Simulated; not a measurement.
AlTi$_{3}$C$_{2}$O$_{2}$:
```
CELL_PARAMETERS angstrom
      3.01849     0.00000     0.00000
     -1.50925     2.61409     0.00000
      0.00000     0.00000    20.45918
ATOMIC_POSITIONS crystal
  O  0.00000 0.00000 0.80858
  Ti 0.33333 0.66667 0.88599
  C  0.66667 0.33333 0.93650
  Ti 0.00000 0.00000 0.00000
  C  0.33333 0.66667 0.06350
  Ti 0.66667 0.33333 0.11401
  O  0.00000 0.00000 0.19142
  Al 0.33333 0.66667 0.25000
  O  0.00000 0.00000 0.30858
  Ti 0.66667 0.33333 0.38599
  C  0.33333 0.66667 0.43650
  Ti 0.00000 0.00000 0.50000
  C  0.66667 0.33333 0.56350
  Ti 0.33333 0.66667 0.61401
  O  0.00000 0.00000 0.69142
  Al 0.66667 0.33333 0.75000
```

Relaxed with r²SCAN+D4. Special points in fractions of this cell's reciprocal vectors: Γ (0.000, 0.000, 0.000); M (0.500, 0.000, 0.000); K (0.333, 0.333, 0.000); A (0.000, 0.000, 0.500); L (0.500, 0.000, 0.500); H (0.333, 0.333, 0.500).

Question: List the band energies nearest the Fermi level at these points for r²SCAN+D4 (plane waves, PAW).

Answer: In eV from the Fermi level; about four levels below and three above (degenerate sets whole), none deeper than 8.9 eV; points with the same levels are listed once.

| k | below | above |
|---|---|---|
| Γ | -2.46 -2.46 -1.51 -1.46 | 0.03 0.03 0.04 0.04 |
| M | -2.55 -2.52 -2.39 -2.32 | 0.15 0.34 0.94 |
| K | -3.63 -3.63 -3.59 -3.59 | 0.39 0.39 0.68 0.69 0.69 |
| A | -2.49 -2.49 -2.49 -2.49 -1.48 -1.48 | 0.04 0.04 0.04 0.04 |
| L | -2.54 -2.54 -2.35 -2.35 | 0.23 0.23 1.10 1.10 |
| H | -3.62 -3.62 -3.60 -3.60 | 0.39 0.39 0.68 0.68 |

Space group P6_3/mmc. The cell is a constructed one: a structure type filled with these elements; neither database checked (COD, Materials Project) lists it. Its standing as an ambient phase is unchecked. Symmetry was held in the r²SCAN+D4 relaxation; whether a distortion lowers the energy is not shown. The run is not spin-polarised. Without spin polarisation and U, an open-shell compound can come out a false metal.

Potentials: the later of the program's two PAW sets.
